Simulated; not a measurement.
The relaxed structure here is a generated cell of SnS: the first start was made by placing the elements on the sites of a structure type, and the end was not matched to a known phase here, so it may be hypothetical. Known forms of SnS include space group No. 62.

A relaxed structure of SnS. All values below come from PBEsol (plane waves to 420 eV, PAW, scalar-relativistic).

```xyz
8
Lattice="3.5189 0.0000 0.0000 0.0000 7.3605 0.0000 0.0000 0.0000 8.2987" Properties=species:S:1:pos:R:3 pbc="T T T"
Sn     1.7594     0.0000     6.8317
Sn     1.7594     0.0000     1.4669
Sn     0.0000     3.6802     0.0000
Sn     0.0000     3.6802     4.1493
S      0.0000     5.6037     6.1876
S      0.0000     5.6037     2.1111
S      0.0000     1.7568     6.1876
S      0.0000     1.7568     2.1111
```

Task: Determine the symmetry and give the standard cell with its independent sites.

Result: Space group Pmmm (No. 47); a = 3.5189 Å, b = 7.3605 Å, c = 8.2987 Å, α = β = γ = 90.00°

```json
[
 {"atom": "Sn", "site": "2s", "symmetry": "mm2", "x": "0.5000", "y": "0.0000", "z": "0.1768"},
 {"atom": "Sn", "site": "1e", "symmetry": "mmm", "x": "0.0000", "y": "0.5000", "z": "0.0000"},
 {"atom": "Sn", "site": "1g", "symmetry": "mmm", "x": "0.0000", "y": "0.5000", "z": "0.5000"},
 {"atom": "S", "site": "4u", "symmetry": "m..", "x": "0.0000", "y": "0.2387", "z": "0.2544"}
]
```

Task: Give the shortest distances between elements (the closest pairs, up to four, under 3.6 Å).

Result: S–Sn 2.57 Å; Sn–Sn 2.93 Å; S–S 3.51 Å.

```json
{
 "volume_per_atom": "26.87 Å³",
 "band_gap": "no gap (metallic)",
 "Density of states at the Fermi level": "about 0.26 states/eV/atom (0.05 eV Fermi–Dirac broadening, 13×7×6 k-mesh)"
}
```

No spin polarisation in the result.

The run could not lose the symmetry of its start: the end is stationary, and may be a saddle point rather than a minimum.

It was reached from a disturbed copy of a P4₂/mmc (No. 131) cell, against which it lies -0.11 eV/atom.
